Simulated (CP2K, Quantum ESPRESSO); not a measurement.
This is a calculation of TiSe for Quantum ESPRESSO 7.5 (ASE script). The cell comes from a database or a generator and needn't be the stable form of this composition.

File run.py:

```python
import numpy as np
from ase.calculators.espresso import Espresso, EspressoProfile
from ase.io import read

atoms = read('POSCAR')

input_data = {
    'control': {'calculation': 'scf', 'prefix': 'pwscf', 'outdir': './tmp', 'tprnfor': True, 'tstress': True, 'disk_io': 'nowf'},
    'system': {'ecutwfc': 55.0, 'ecutrho': 440.0, 'nbnd': 15, 'occupations': 'smearing', 'smearing': 'fd', 'degauss': 0.00367493},
    'electrons': {'conv_thr': 4e-10, 'electron_maxstep': 120, 'mixing_beta': 0.5},
}
pseudopotentials = {'Ti': 'ti_pbe_v1.4.uspp.F.UPF', 'Se': 'Se_pbe_v1.uspp.F.UPF'}
profile = EspressoProfile(command='pw.x', pseudo_dir='pseudo')
dft = Espresso(profile=profile, input_data=input_data, pseudopotentials=pseudopotentials, kpts=(8, 8, 8), koffset=(0, 0, 0))
atoms.calc = dft

print(f'energy {atoms.get_potential_energy():.8f} eV')
print('forces (eV/A)')
print(np.round(atoms.get_forces(), 6))
print('stress (eV/A^3, Voigt)')
print(np.round(atoms.get_stress(), 8))
print(f'Fermi level {dft.get_fermi_level():.4f} eV')
```

File POSCAR:

```
TiSe
1.0
    3.4034008100      0.0000000000      0.0000000000
    0.0000000000      3.4034008100      0.0000000000
    0.0000000000      0.0000000000      3.4034008100
Ti Se
1 1
Direct
    0.0000000000      0.0000000000      0.0000000000
    0.5000000000      0.5000000000      0.5000000000
```

Potentials or basis: SSSP 1.3 efficiency PBE.

Run with:

```sh
$ OMP_NUM_THREADS=1 python run.py
```

Task: Translate it to CP2K 2026.2. Potentials or basis there: POTENTIAL_UZH Ti GTH-PBE-q12, Se GTH-PBE-q6; TZVP-MOLOPT-PBE-GTH basis.

Result: As run (cutoffs and basis follow the program's own potentials, and thresholds, step limits or extra output files can differ):

Contents of tise_scf.inp:

```
&GLOBAL
  PROJECT tise_scf
  RUN_TYPE ENERGY_FORCE
  PRINT_LEVEL LOW
&END GLOBAL
&FORCE_EVAL
  METHOD QS
  STRESS_TENSOR ANALYTICAL
  &DFT
    BASIS_SET_FILE_NAME BASIS_MOLOPT_UZH
    POTENTIAL_FILE_NAME POTENTIAL_UZH
    &MGRID
      CUTOFF 675
      REL_CUTOFF 60
      NGRIDS 4
    &END MGRID
    &QS
      METHOD GPW
      EPS_DEFAULT 1.0E-10
    &END QS
    &KPOINTS
      SCHEME MONKHORST-PACK 8 8 8
      GAMMA_CENTERED T
      SYMMETRY T
      SYMMETRY_BACKEND SPGLIB
    &END KPOINTS
    &SCF
      SCF_GUESS ATOMIC
      EPS_SCF 1.0E-6
      MAX_SCF 100
      ADDED_MOS 13
      CHOLESKY OFF
      EPS_EIGVAL 1.0E-7
      &DIAGONALIZATION ON
        ALGORITHM STANDARD
      &END DIAGONALIZATION
      &MIXING ON
        METHOD BROYDEN_MIXING
        ALPHA 0.4
        BETA 1.5
        NBUFFER 8
      &END MIXING
      &SMEAR ON
        METHOD FERMI_DIRAC
        ELECTRONIC_TEMPERATURE [K] 580.226
      &END SMEAR
    &END SCF
    &XC
      &XC_FUNCTIONAL PBE
      &END XC_FUNCTIONAL
    &END XC
    &PRINT
      &KPOINTS ON
      &END KPOINTS
      &MULLIKEN ON
      &END MULLIKEN
      &MO ON
        ENERGIES T
        OCCUPATION_NUMBERS T
        &EACH
          QS_SCF 0
        &END EACH
        ADD_LAST NUMERIC
      &END MO
    &END PRINT
  &END DFT
  &SUBSYS
    &CELL
      ABC 3.4034008100 3.4034008100 3.4034008100
      ALPHA_BETA_GAMMA 90.0000000000 90.0000000000 90.0000000000
      PERIODIC XYZ
    &END CELL
    &COORD
      SCALED
      Ti  0.0000000000 0.0000000000 0.0000000000
      Se  0.5000000000 0.5000000000 0.5000000000
    &END COORD
    &KIND Ti
      BASIS_SET TZVP-MOLOPT-PBE-GTH-q12
      POTENTIAL GTH-PBE-q12
    &END KIND
    &KIND Se
      BASIS_SET TZVP-MOLOPT-PBE-GTH-q6
      POTENTIAL GTH-PBE-q6
    &END KIND
    &PRINT
      &ATOMIC_COORDINATES ON
      &END ATOMIC_COORDINATES
      &CELL ON
      &END CELL
    &END PRINT
  &END SUBSYS
  &PRINT
    &FORCES ON
    &END FORCES
    &STRESS_TENSOR ON
    &END STRESS_TENSOR
  &END PRINT
&END FORCE_EVAL
```

Potentials or basis: POTENTIAL_UZH Ti GTH-PBE-q12, Se GTH-PBE-q6; TZVP-MOLOPT-PBE-GTH basis.

Run with:

```console
$ OMP_NUM_THREADS=1 cp2k.psmp -i tise_scf.inp -o tise_scf.out
```

Both were run:

|  | Quantum ESPRESSO | CP2K |
| --- | --- | --- |
| Pressure | -14.3 GPa | -13.7 GPa |

The cell lies far from this level's equilibrium.

Pressure is positive in compression.

Wall-clock times with 2 atoms in the input: PBE single point in Quantum ESPRESSO, 33 s on one thread of AMD EPYC (Zen 3). The hosts were shared with other jobs.
